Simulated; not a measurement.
Problem. Each is relaxed and computed with DFT-PBEsol with PAW potentials. Which is the only metal?
(A) CoAs, Pnma (Co on 4c, As on 4c)
(B) CsSnI3, Pnma (Cs on 4c, Sn on 4a, I on 4c, I on 8d)
(C) CuCl, Pnma (Cu on 4c, Cl on 4c)
(D) SrSnS3, Pnma (Pearson symbol oP20)

Solution. A, CoAs, Pnma (Co on 4c, As on 4c). CoAs: metal; SrSnS3: gap 0.66 eV (indirect); CsSnI3: gap 0.55 eV (direct); CuCl: gap 0.64 eV (direct). Typed or built starts, not in the databases checked: CuCl, Pnma (Cu on 4c, Cl on 4c). Not the usual ambient phase: CuCl, Pnma (Cu on 4c, Cl on 4c). Standing as an ambient phase not checked: CoAs, Pnma (Co on 4c, As on 4c); SrSnS3, Pnma (Pearson symbol oP20). Began spin-polarised and lost the moments: CoAs, Pnma (Co on 4c, As on 4c); CuCl, Pnma (Cu on 4c, Cl on 4c). All cells were relaxed under the symmetry of their starts (and spin orders); stability against distortions was not tested throughout. Spin–orbit coupling is left out wherever it is not named.

Potentials: the later of the program's two PAW sets.
